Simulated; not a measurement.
**Calculated field gradients at the nuclei for SnO**

The cell is a measured structure from the Crystallography Open Database (COD) whose atoms were relaxed with PBE, the cell held.

```xyz
4
Lattice="3.7986 0.0000 0.0000 0.0000 3.7986 0.0000 0.0000 0.0000 4.8408" Properties=species:S:1:pos:R:3 pbc="T T T"
Sn    1.8993    0.0000    1.1728
Sn    0.0000    1.8993    3.6680
O     0.0000    0.0000    0.0000
O     1.8993    1.8993    0.0000
```

Sites (sets of like atoms) are named by element and the number of their first atom in this list.

All values are calculated (DFT, LDA, plane waves and PAW, scalar-relativistic, 420 eV cutoff, Γ-centred 12×12×10 k-points, Fermi–Dirac smearing 0.05 eV), not measured.

V_zz is the principal component of the electric field gradient with the largest magnitude, η = (V_xx − V_yy)/V_zz and C_Q = eQV_zz/h. Directions are in the Cartesian axes of the cell vectors above, for the atom listed; none is given where the gradient is under 0.02 or η is above 0.95.

```json
{"site": "Sn", "first atom": "1", "first shell": "4 O at 2.23 Å", "V_zz (10²¹ V/m²)": "-17.20", "η": "0.00", "direction of V_zz (x, y, z)": "0.00 0.00 1.00"}
{"site": "O", "first atom": "3", "first shell": "4 Sn at 2.23 Å", "V_zz (10²¹ V/m²)": "0.66", "η": "0.00", "direction of V_zz (x, y, z)": "0.00 0.00 1.00"}
```

An axis of threefold or higher order runs through Sn and O, so V_zz lies along it and η is zero.

The largest force is 0.6 eV/Å, so the atoms aren't at the calculated equilibrium and relaxing them would move these values. With no gap above 0.1 eV, as in a metal, the gradients can converge slowly in k. Without spin–orbit coupling (the program notes it for Sn) the gradients can shift by some per cent, and by up to a factor of two, as the program warns. Semilocal functionals make gaps too small and can close them, so the real compound need not be a metal.

The run took 9.9 s of wall time (9.9 s of CPU time) and 0.55 GiB at its peak, on 1 thread of Intel Xeon 6975P-C (Granite Rapids) (x86_64; 16 cores open to the job, memory cap 3.0 GiB, no GPU), a shared host with a load of 0.6 a core.
